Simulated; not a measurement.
Ba2N:
```
CELL_PARAMETERS angstrom
      3.95382     0.00000     0.00000
     -1.97691     3.42411     0.00000
      0.00000     0.00000    32.00000
ATOMIC_POSITIONS crystal
  Ba 0.66667 0.33333 0.45321
  N  0.00000 0.00000 0.50000
  Ba 0.33333 0.66667 0.54679
```
Free-standing layer in the xy plane with vacuum along z and no interaction between images.

Relaxed with r²SCAN+D4.

### Question
All from plane-wave PAW r²SCAN+D4, unless another level is named. Give the electronic character.

### Answer
metallic.

### Question
Next, the gap with spin–orbit coupling?

### Answer
none.

### Question
What about the work function?

### Answer
3.16 eV.

Space group P-3m1 (1T M2X-type). The layer was typed in or built on a layer type; whether it exists free-standing was not checked. The cell was relaxed with r²SCAN+D4 under the symmetry of its start; its stability against distortions is not shown here. With an odd number of electrons in the cell and no spin polarisation, the count alone makes it a metal. Spin–orbit coupling is left out wherever it is not named.

Potentials: the later of the program's two PAW sets.
